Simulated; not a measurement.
Ce (fcc (Cu type), Fm-3m) under volume change, plane-wave PAW PBEsol, scaled uniformly.

| V (Å³/atom) | E − E(relaxed) (meV/atom) | P (GPa) |
|---|---|---|
| 21.797 | … | … |
| 22.515 | 15.1 | 3.57 |
| 23.234 | … | … |
| 23.952 | 0.0 | 0.01 |
| 24.671 | 3.1 | -1.35 |
| 25.389 | 11.8 | -2.49 |
| 26.108 | 25.2 | -3.47 |

Q: Fill in the missing entries.

A: 
- 21.797, E − E(relaxed) (meV/atom): 36.2
- 21.797, P (GPa): 5.92
- 23.234, E − E(relaxed) (meV/atom): 3.6
- 23.234, P (GPa): 1.63

Q: What does a third-order Birch–Murnaghan fit give for V₀, B₀ and B′?

A: V₀ = 23.96 Å³/atom, B₀ = 49.6 GPa, B′ = 4.9.

The PBEsol relaxation kept the symmetry of its start. The workflow began spin-polarised and lost its moments. The volume lies over 15 % below that of the usual cell of this phase: another minimum, or an error of the functional. The 4f shell is in the valence. No Hubbard U is applied. Scalar-relativistic: spin–orbit coupling is off unless named, which matters more the heavier the elements.

Potentials: the earlier of the program's two PAW sets. The files were generated under PBE; for other functionals the program regenerates the frozen cores, and for LDA and PBEsol the local potential too.
